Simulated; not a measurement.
ZnCl2:
Space group P4₂/nmc, origin choice 1 (No. 137); a = 3.591 Å, b = 3.591 Å, c = 10.279 Å, α = 90.00°, β = 90.00°, γ = 90.00°

| atom | site | symmetry | x | y | z |
|---|---|---|---|---|---|
| Zn | 2a | -4m2 | 0.0000 | 0.0000 | 0.0000 |
| Cl | 4d | 2mm. | 0.5000 | 0.0000 | 0.1306 |

Relaxed at zero pressure with LDA in a plane-wave PAW code.

Task: The volume is raised by 9 % and shape and atoms relax at that volume. What pressure results, and how do the axes share the change?

Result: -1.0 GPa; a 0.7 %, b 0.7 %, c 7.5 %; the energy rises by 8 meV/atom.

Task: The gap sampled on the k-mesh is 3.65 eV before. And after?

Result: 3.71 eV.

Task: Give the new structure.

Result: 
Space group P4₂/nmc, origin choice 1 (No. 137); a = 3.616 Å, b = 3.616 Å, c = 11.054 Å, α = 90.00°, β = 90.00°, γ = 90.00°

```csv
atom,site,symmetry,x,y,z
Zn,2a,-4m2,0.0000,0.0000,0.0000
Cl,4d,2mm.,0.5000,0.0000,0.1214
```

The phase is kept; no other phase was compared at this pressure.

Space group P4_2/nmc. The workflow started from a Materials Project entry (that database holds measured and hypothetical structures alike); the Crystallography Open Database files this formula in space group No. 137, but the cells were not matched. Its standing as an ambient phase is unchecked. The LDA relaxation kept the symmetry of its start; its stability against distortions is not shown here. A crystal of weakly bound layers computed without a dispersion correction: the cell and the soft elastic constants depend strongly on that.

Potentials: the later of the program's two PAW sets.
